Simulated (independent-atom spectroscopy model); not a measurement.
**X-ray reflectivity of TiSi₂ / GaP / VO₂ / SiO₂**

Model calculation of the specular X-ray reflectivity by Parratt recursion with Névot-Croce roughness and Henke factors; no beam divergence or background; θ is the grazing angle of incidence, not 2θ. Photon energy 8047.8 eV; layers from the top.

| layer | density (g/cm³) | thickness (nm) | roughness of its top (nm) |
| --- | --- | --- | --- |
| TiSi₂ | 3.66 | 2.38 | 0.42 |
| GaP | 3.79 | 3.18 | 0.26 |
| VO₂ | 3.97 | 24.5 | 0.1 |
| SiO₂ | 2.2 | substrate | 0.89 |

(θ (°), log₁₀ R): (0.080, -0.01), (0.110, -0.02), (0.140, -0.02), (0.170, -0.03), (0.200, -0.04), (0.230, -0.06), (0.260, -0.11), (0.290, -0.36), (0.320, -1.33), (0.350, -1.08), (0.380, -1.47), (0.410, -2.27), (0.440, -1.84), (0.470, -1.86), (0.500, -2.38), (0.530, -2.75), (0.560, -2.32), (0.590, -2.31), (0.620, -2.65), (0.650, -3.03), (0.680, -2.73), (0.710, -2.60), (0.740, -2.75), (0.770, -3.11), (0.800, -3.15), (0.830, -2.95), (0.860, -2.94), (0.890, -3.16), (0.920, -3.45), (0.950, -3.41), (0.980, -3.29), (1.010, -3.35), (1.040, -3.60), (1.070, -3.84), (1.100, -3.76), (1.130, -3.69), (1.160, -3.80), (1.190, -4.08), (1.220, -4.22), (1.250, -4.09), (1.280, -4.05), (1.310, -4.19), (1.340, -4.40), (1.370, -4.39), (1.400, -4.28), (1.430, -4.27), (1.460, -4.39), (1.490, -4.51), (1.520, -4.48), (1.550, -4.42), (1.580, -4.45), (1.610, -4.56), (1.640, -4.66), (1.670, -4.67), (1.700, -4.66), (1.730, -4.72), (1.760, -4.85), (1.790, -4.96), (1.820, -5.01), (1.850, -5.05)

The reflectivity stays below one half from 0.29° on. Away from its ends the grid shows 10 minima deeper than 0.02 in log₁₀ R, and log₁₀ R is -5.0 at 1.85°.
